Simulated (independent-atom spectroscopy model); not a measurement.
Simulated characterisation of YbZn₁₁

Density 7.602 g/cm³ (from a DFT-relaxed cell); formula mass 892 g/mol; mass fractions Yb 19.4 %, Zn 80.6 %.

**Electron-excited X-ray lines.** Simulated for a thin foil from relativistic binary-encounter-Bethe cross sections with tabulated yields, Coster-Kronig feeding and branching; no absorption or detector response. Only a fixed set of main lines is modelled (Kα, Kβ; from Sc Lℓ, Lη, Lα, Lβ1-4,6,15, Lγ1-3; from Gd Mα and Mβ, which are rough), and Siegbahn partners within 80 eV are merged at their weighted mean. Lines under 0.5 % are left out.

Conditions: 200 keV beam, spectrum up to 10 keV.

| energy (keV) | assignment | relative intensity |
| --- | --- | --- |
| 0.884 | Zn Lℓ | 5.6 |
| 0.907 | Zn Lη | 2.0 |
| 1.012 | Zn Lα1,2 | 100.0 |
| 1.035 | Zn Lβ1 | 38.9 |
| 1.107 | Zn Lβ3,4 | 5.2 |
| 1.522 | Yb Mα1,2 | 15.5 |
| 1.570 | Yb Mβ | 4.0 |
| 7.411 | Yb Lα1,2 | 9.3 |
| 8.313 | Yb Lβ4 | 0.76 |
| 8.402 | Yb Lβ1 | 3.9 |
| 8.537 | Yb Lβ3 | 1.0 |
| 8.631 | Zn Kα1,2 | 93.6 |
| 8.757 | Yb Lβ2,15 | 1.6 |
| 9.572 | Zn Kβ1,3 | 12.8 |
| 9.780 | Yb Lγ1 | 0.69 |

**Electron mean free paths.** Calculated: TPP-2M for λ, Dirac partial waves of free atoms for elastic scattering, and the effective attenuation length L = λ(1 − 0.738 ω), ω being the single-scattering albedo. The TPP-2M gap parameter is set to 0, which shortens the paths if the solid is an insulator. Both formulas are extrapolated above 2 keV.

TPP-2M valence count per formula unit: 140; free-electron plasmon energy 31.5 eV.

| energy (eV) | inelastic λ (nm) | elastic (nm) | transport (nm) | albedo | attenuation length (nm) |
| --- | --- | --- | --- | --- | --- |
| 200 | 0.586 | 0.484 | 1.11 | 0.345 | 0.437 |
| 300 | 0.732 | 0.562 | 1.37 | 0.348 | 0.544 |
| 383 | 0.851 | 0.632 | 1.68 | 0.336 | 0.640 |
| 851 | 1.48 | 0.944 | 3.70 | 0.285 | 1.17 |
| 1200 | 1.91 | 1.13 | 5.62 | 0.254 | 1.55 |
| 3000 | 3.93 | 1.89 | 19.4 | 0.168 | 3.44 |
| 5000 | 5.96 | 2.58 | 41.1 | 0.127 | 5.40 |
| 10000 | 10.6 | 4.07 | 120 | 0.082 | 10.0 |

**Photon attenuation.** Calculated by the mixture rule from the Elam, Ravel and Sieber tables (narrow beam).

```csv
hν (keV),μ/ρ (cm²/g),half-value layer (mm),photo (%),coherent (%),incoherent (%)
8.048,74.17,0.0123,96.5,3.5,0.1
10.4,221.7,0.00411,99.1,0.9,0.0
15,88.57,0.0103,98.5,1.4,0.1
122.1,0.7174,1.27,76.6,6.9,16.5
140.5,0.5241,1.74,70.7,7.3,22.0
194,0.2777,3.28,53.9,7.6,38.5
214,0.2355,3.87,48.4,7.4,44.2
356,0.1234,7.39,23.1,5.4,71.5
511,0.09140,9.98,12.4,3.6,83.9
661.7,0.07694,11.9,8.0,2.6,89.4
```
